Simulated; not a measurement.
In DFT-PBE with PAW potentials, CaCl$_{2}$ in the rutile structure (P4_2/mnm) relaxes to a = 6.457 Å, c = 4.195 Å. Ca has 6 nearest neighbours from 2.76 Å (octahedral); Cl has 3 nearest neighbours from 2.76 Å (trigonal planar). Its formation energy from the elements is -2.41 eV/atom, with no fitted shifts.

The Kohn–Sham gap is 5.33 eV (direct). The valence maximum lies at Γ and the conduction minimum at Γ. The electron mass is 0.69, 1.2, 1.2 mₑ (principal values). The hole mass is 2.1, 2.1, 2.6 mₑ (principal values).

An equation-of-state fit gives a bulk modulus of 31.2 GPa.

The workflow started from a Materials Project entry (that database holds measured and hypothetical structures alike); the Crystallography Open Database copy checked does not list it. COD files the formula under space group No. 58, so this cell is another polymorph or a model. Its standing as an ambient phase is unchecked. The PBE relaxation kept the symmetry of its start; its stability against distortions is not shown here. The references are the lowest solids computed at this level, not always the standard phases (solids in place of the gases).

Potentials: the later of the program's two PAW sets.
